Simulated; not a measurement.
# (Pb,Ir) mixing in the structure of Pb

All numbers below come from DFT PBEsol, scalar-relativistic, plane waves, PAW. (420 eV cutoff, 8×6×6 k-mesh, Gaussian smearing of 0.10 eV, no spin polarisation)

The relaxed crystal:

```
Pb
1.0
     0.00000    0.00000    5.78273
     3.45568   -5.98542    0.00000
     3.45568    5.98542    0.00000
Pb
8
Direct
  0.25000 0.33333 0.16667
  0.25000 0.83333 0.16667
  0.25000 0.33333 0.66667
  0.25000 0.83333 0.66667
  0.75000 0.66667 0.33333
  0.75000 0.16667 0.33333
  0.75000 0.66667 0.83333
  0.75000 0.16667 0.83333
```

Ir takes some of the 8 Pb sites (atoms counted from 1 in the order above); cell and atoms are relaxed within the symmetry of each ordered start. The mixing energy is per mixed site over the two end members in this structure and cell, which needn't be the stable phases, so a gain doesn't show that the mixture is stable. These are small ordered cells, not random alloys.

Spin–orbit coupling is left out, which can shift energies with elements as heavy as these.

End members: Pb at 29.90 Å³/atom and Ir at 14.11 Å³/atom.

Problem. Do Pb and Ir mix with a gain or a cost in energy here?

Solution. With a cost in all cells computed: 282.4 meV/site at x = 0.125 (sites 6), 429.6 meV/site at x = 0.750 (sites 1 2 3 6 7 8).

Problem. How well does Vegard's rule hold for the volume?

Solution. The excess over the straight line is -4.21 % at x = 0.125, -10.25 % at x = 0.750.

Cost: 4 runs of about 7.6 core-minutes in all, on Intel Xeon 6975P-C (Granite Rapids) (shared hosts).